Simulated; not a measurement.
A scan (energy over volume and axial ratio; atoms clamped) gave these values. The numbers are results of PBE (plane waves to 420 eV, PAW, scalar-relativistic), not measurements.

| Item | Value |
|---|---|
| Shear modulus C′ = (C11 − C12)/2 (fit, atoms clamped) | 56 GPa |

Question: Of these crystals, all scanned alike, which one is it?
(A) CdS (zinc blende)
(B) CsSnBr₃ (cubic perovskite)
(C) MgO (rock salt)
(D) SrO (rock salt)

Answer: D, SrO (rock salt). The others have, for the shear modulus C′ = (C11 − C12)/2: MgO 89 GPa, CsSnBr3 18 GPa, CdS 10 GPa

All were relaxed with their symmetry unable to fall. CsSnBr3 was held in the cubic perovskite structure, which is its known phase from about room temperature up; on cooling it distorts to lower symmetry.

(A scan under strain: stresses follow from slopes of the energy per volume, elastic moduli from its curvatures.)
